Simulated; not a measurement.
Crystals of one structure type (CsCl type), relaxed and computed with PBEsol in a plane-wave PAW code.

```
crystal  a (Å)  ΔH_f (eV/atom)  B₀ by P(V) fit (GPa)  spin order, net moment (μB/atom)
-------  -----  --------------  --------------------  --------------------------------
SiC      2.619            1.74                   184                not spin-polarised
ScSi     3.282           -0.48                  91.7                not spin-polarised
VSi      2.960           -0.21                   147       antiferromagnetic; net 0.00
SiGe     3.197            0.41                  85.1                not spin-polarised
SiMo     3.020           -0.18                   228                not spin-polarised
HfSi     3.251           -0.32                   134                not spin-polarised
SiW      3.031            0.05                   250                not spin-polarised
```

Spin orders computed, not proven ground states: VSi, CsCl type antiferromagnetic. Constructed cells (a structure type filled with these elements, in neither database checked): SiC, CsCl type; ScSi, CsCl type; VSi, CsCl type; SiGe, CsCl type; SiMo, CsCl type; HfSi, CsCl type; SiW, CsCl type. The CsCl type is not the usual ambient phase at any of these compositions. Unstable against the elements at this level: SiC, CsCl type; SiGe, CsCl type; SiW, CsCl type. The negative formation energies of ScSi, VSi, SiMo and HfSi show only that these cells are bound against the elements, not that they are stable against other silicides. All cells were relaxed under the symmetry of their starts (and spin orders); stability against distortions was not tested throughout. Cells of antiferromagnets are given as chemical subcells. Named crystals with no word on spin ran without spin polarisation. Spin–orbit coupling is left out wherever it is not named.

Potentials: the earlier of the program's two PAW sets. The files were generated under PBE; for other functionals the program regenerates the frozen cores, and for LDA and PBEsol the local potential too.

Formation energies count from the lowest solids of the elements computed at the same level, not from gases.
